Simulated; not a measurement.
Relaxed hypothetical BiB (zinc blende):

```
CELL_PARAMETERS angstrom
      0.00000     5.49049     5.49049
      2.74524     0.00000     2.74524
      2.74524     2.74524     0.00000
ATOMIC_POSITIONS crystal
  Bi 0.37500 0.75000 0.75000
  Bi 0.87500 0.75000 0.75000
  B  0.00000 0.00000 0.00000
  B  0.50000 0.00000 0.00000
```

In each cell atom 4 (B, nearest neighbour Bi at 2.377 Å; its periodic images, 3.9 Å or more away, move with it) moves by s·(0.577, 0.577, 0.577) (along Cartesian [111]), the rest being held.

Level of theory: r2SCAN (plane waves to 500 eV, PAW, scalar-relativistic). k mesh 4×8×8 (Γ-centred), Fermi-Dirac smearing 0.05 eV. Energies are smeared free energies. Left out: 1 of 11 points, with atoms too close for the PAW data. As the smearing reaches across the gap at some points, energies and forces of such displacements shift with the k mesh and the smearing. BiB was placed on the zincblende prototype; in this space group it isn't among the measured cells at hand, so it is a hypothetical phase, unless it forms under other conditions. BiB was relaxed with its symmetry unable to fall. Spin-orbit coupling is left out, though Bi is heavy. ΔE is measured from the undisplaced structure. The last digit holds for this mesh only.

| s (Å) | ΔE (meV/cell) |
|---|---|
| -0.568 | 2954.8 |
| -0.426 | 1430.9 |
| -0.284 | 554.1 |
| -0.142 | withheld |
| 0.000 | 0.0 |
| 0.142 | 92.0 |
| 0.284 | 315.4 |
| 0.426 | 601.1 |
| 0.568 | 895.8 |
| 0.710 | 1168.2 |

### Question
Fit a polynomial form (powers 2, 3, 4) to the given rows and predict ΔE at s = -0.142.

### Answer
Least squares on the 9 given rows: ΔE = (5272)·s² + (-5603)·s³ + (2056)·s⁴, in meV/cell with s in Å; root-mean-square residual 11.91 meV/cell. At -0.142 the fit gives 123.2 meV/cell; the calculation gives 121.5 meV/cell, so the interpolation is off by 1.7 (+1.4 %). The quadratic term alone would give 106.3 meV/cell.

(For displaced atoms, the force is minus the slope of the energy, and its curvature is a force constant, which sets phonon frequencies.)
